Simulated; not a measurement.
Ce:
```
Ce
1.0
    1.49813    -3.00537     0.00000
    1.49813     3.00537     0.00000
    0.00000     0.00000     5.09152
Ce
2
Cartesian
  1.49813  -2.42815   3.81864
  1.49813   2.42815   1.27288
```

Relaxed with LDA. Special points in fractions of this cell's reciprocal vectors: Γ (0.000, 0.000, 0.000); Y (-0.500, 0.500, 0.000); C0 (-0.312, 0.688, 0.000); Σ0 (0.312, 0.312, 0.000); Z (0.000, 0.000, 0.500); A0 (0.312, 0.312, 0.500); E0 (-0.312, 0.688, 0.500); T (-0.500, 0.500, 0.500); S (0.000, 0.500, 0.000); R (0.000, 0.500, 0.500).

Task: List the band energies nearest the Fermi level at these points for plane-wave PAW LDA.

Result: In eV from the Fermi level; about four levels below and three above (degenerate sets whole), none deeper than 8.9 eV; points with the same levels are listed once.

```json
[
 {"k": "Γ", "below": "-2.27 -1.97 -0.28", "above": "0.01 0.01 0.04"},
 {"k": "Y", "below": "-2.32 -0.58 -0.09", "above": "0.20 0.21 0.83"},
 {"k": "C0", "below": "-2.90 -0.47 -0.27", "above": "0.22 0.26 0.49"},
 {"k": "Z", "below": "-1.82 -1.82 -0.14 -0.14", "above": "0.19 0.19 0.78 0.78"},
 {"k": "A0", "below": "-1.31 -1.31 -0.82 -0.82", "above": "0.40 0.40 0.50 0.50"},
 {"k": "T", "below": "-2.25 -2.25 -1.29 -1.29", "above": "0.71 0.71 0.87 0.87"},
 {"k": "S", "below": "-3.09 -2.06 -2.06", "above": "0.01 0.15 0.34"},
 {"k": "R", "below": "-2.57 -2.57 -1.06 -1.06", "above": "0.18 0.18 0.63 0.63"}
]
```

Space group Cmcm. The workflow started from an entry of the Crystallography Open Database (COD), which files this formula under 3 space groups. It is not the phase usual at ambient conditions (space group No. 225). The LDA relaxation kept the symmetry of its start; whether a distortion lowers the energy is not shown. The workflow began spin-polarised and lost its moments. The 4f shell is in the valence. No Hubbard U is applied. Scalar-relativistic: spin–orbit coupling is off unless named, which matters more the heavier the elements.

Potentials: the later of the program's two PAW sets.
